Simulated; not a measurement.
H2O on a (110) slab of GaP (F-43m (No. 216)), 4 planes, outer planes GaP (top) and GaP (bottom), 1 a cell of 41.9 Å², relaxed and still whole (its atoms last):

```
CELL_PARAMETERS angstrom
7.70157 0.00000 0.00000
0.00000 5.44583 0.00000
0.00000 0.00000 24.38238
ATOMIC_POSITIONS crystal
Ga 0.25000 0.50000 0.32811
Ga 0.75000 0.50000 0.32811
P 0.50000 0.25000 0.32811
P 0.00000 0.25000 0.32811
Ga 0.50000 0.00000 0.40707
Ga 0.00000 0.00000 0.40707
P 0.75000 0.75000 0.40707
P 0.25000 0.75000 0.40707
Ga 0.74934 0.50527 0.49073
Ga 0.25121 0.49852 0.48848
P 0.99975 0.25200 0.48755
P 0.50140 0.25358 0.48567
Ga 0.99750 0.93287 0.55088
Ga 0.49954 0.96715 0.55631
P 0.25300 0.72162 0.57209
P 0.74649 0.72704 0.57504
O 0.45289 0.21985 0.62461
H 0.36597 0.14022 0.64757
H 0.39472 0.37226 0.61112
```

Computed with an electronic-structure code, DFT PBE+D3(BJ), scalar-relativistic, plane waves, PAW. Plane waves to 420 eV, a k mesh through Γ of 2×3×1 on the computed 19-atom cell and Gaussian smearing (0.05 eV); no spin polarisation. A dipole correction removes the field between periodic images along c.

It binds with 0.80 eV a molecule against the clean slab and the free molecule (no zero-point or thermal terms); its shortest contact is O–Ga 2.19 Å. Take first-order desorption with no barrier to adsorption, no reaction on the face and an assumed prefactor of 10^13 s⁻¹.

Task: How long does a molecule stay at 473 K?

Result: τ = ν⁻¹·exp(E/k_BT) with k_BT = 0.0408 eV: E/k_BT = 19.6, so τ ≈ 3×10^-5 s. At about one hit a site a second (10⁻⁶ mbar) the coverage is near τ × 1 s⁻¹, so a layer needs roughly 3×10^-2 mbar.

Task: Where does its peak lie in a desorption experiment heated at 2 K/s?

Result: The peak obeys E/(k_B·T_p²) = (ν/β)·exp(−E/k_BT_p). Solving gives T_p ≈ 295 K (E/k_BT_p = 31.5). An error of 0.1 eV in E moves it by about 37 K, and larger molecules have larger prefactors, which lowers it.

Task: Is this physisorption or chemisorption?

Result: The tightest contact, O–Ga 2.19 Å, is 1.16 times the sum of covalent radii, and deformation and lateral interaction add up to +0.11 eV; about 0.01 e cross the plane between them. It lies between the two: closer or more distorted than a van der Waals contact, longer than a covalent bond.

The clean reference is an ideal cut relaxed in this small cell. 

The molecule may also break up before it leaves, which wasn't tried.

Wall-clock times, where recorded: PBE+D3(BJ) cell relaxation (2 atoms), 2.1 s on 4 threads; PBE+D3(BJ) single point (3 runs, 3 to 19 atoms), 1.7 to 16 s each on 4 threads; PBE+D3(BJ) relaxation (5 runs, 3 to 19 atoms), 55 s to 12 min each on 1 to 4 threads. They ran on Arm Neoverse V2 or Intel Xeon Platinum 8259CL (Skylake/Cascade Lake), where recorded. Launch command of the longest: `dft run input.yaml --threads 4 --pin off --max-ram 10240MiB --backend cpu --events-out ev --progress --plain --runs-dir out`. Each time covers all that its run computed. Some hosts were shared, so the times are rough. The program was a development build.
